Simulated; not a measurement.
SrSi in space group Cmcm (No. 63; Sr on 4c, Si on 4c) is relaxed with PBE (plane waves, PAW). What lattice parameters of the conventional cell result?

a = 4.818 Å, b = 11.374 Å, c = 4.049 Å.

Give the free coordinates with the occupied sites.

In one choice of origin and axes:

```tsv
atom	site	symmetry	x	y	z
Sr	4c	m2m	0.0000	0.6391	0.2500
Si	4c	m2m	0.0000	0.0640	0.7500
```

Is it a metal or does it have a gap at this level?

No gap at this level.

The workflow started from a Materials Project entry (that database holds measured and hypothetical structures alike); the Crystallography Open Database files this formula in space group No. 63, but the cells were not matched. Its standing as an ambient phase is unchecked. The cell was relaxed with PBE under the symmetry of its start; whether a distortion lowers the energy is not shown. Spin–orbit coupling is left out wherever it is not named.

Potentials: the later of the program's two PAW sets.
